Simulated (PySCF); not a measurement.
## What different calculations give for the cation CH5Si⁺ (SMILES C[SiH2+], charge +1, singlet)

**Molecular properties.** Highest occupied level: -17.66 eV (CAM-B3LYP/def2-TZVPD, PySCF) [1]. Highest occupied level: -14.93 eV (PBE/def2-TZVPD, PySCF) [1]. Mean static polarisability: 32.2 bohr³ (CAM-B3LYP/def2-TZVPD, PySCF) [1]. Mean static polarisability: 33.3 bohr³ (PBE/def2-TZVPD, PySCF) [1]. Orbital gap: 9.60 eV (CAM-B3LYP/def2-TZVPD, PySCF) [1]. Orbital gap: 4.84 eV (PBE/def2-TZVPD, PySCF) [1].

[1] gas phase, geometry B3LYP-D3(BJ)/def2-TZVP.

Each value carries the errors of the level beside it; levels differ from row to row.
